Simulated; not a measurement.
TiH$_{8}$N$_{2}$F$_{6}$:
Space group P-3m1 (No. 164); a = b = 5.7782 Å, c = 4.4906 Å, α = β = 90.00°, γ = 120.00°

```csv
atom,site,symmetry,x,y,z
Ti,1a,-3m.,0.0000,0.0000,0.0000
H,2d,3m.,0.3333,0.6667,0.0716
H,6i,.m.,0.2363,0.4725,0.3843
N,2d,3m.,0.3333,0.6667,0.3022
F,6i,.m.,0.3056,0.1528,0.2343
```

Relaxed at zero pressure with LDA in a plane-wave PAW code.

Q: The volume is raised by 3 % and shape and atoms relax at that volume. What pressure results, and how do the axes share the change?

A: -1.1 GPa; a 1.1 %, b 1.1 %, c 0.7 %; the energy rises by 1 meV/atom.

Q: The gap sampled on the k-mesh is 5.09 eV before. And after?

A: 5.08 eV.

Q: Give the new structure.

A: 
Space group P-3m1 (No. 164); a = 5.843 Å, b = 5.843 Å, c = 4.523 Å, α = 90.00°, β = 90.00°, γ = 120.00°

```tsv
atom	site	symmetry	x	y	z
Ti	1a	-3m.	0.0000	0.0000	0.0000
H	2d	3m.	0.3333	0.6667	0.0795
H	6i	.m.	0.2372	0.4743	0.3896
N	2d	3m.	0.3333	0.6667	0.3084
F	6i	.m.	0.3025	0.1512	0.2332
```

The phase is kept; no other phase was compared at this pressure.

The first step of the workflow began from a Materials Project structure, measured or hypothetical; the Crystallography Open Database files this formula in space group No. 164, but the cells were not matched. Whether it is the stable phase at ambient conditions was not checked. The LDA relaxation kept the symmetry of its start. At this level the phase is dynamically unstable (imaginary phonons). No spin polarisation was allowed. This is an ionic salt, ammonium hexafluorotitanate, of NH$_4^+$ and TiF$_6^{2-}$ ions, computed without a dispersion correction.

Potentials: the later of the program's two PAW sets.
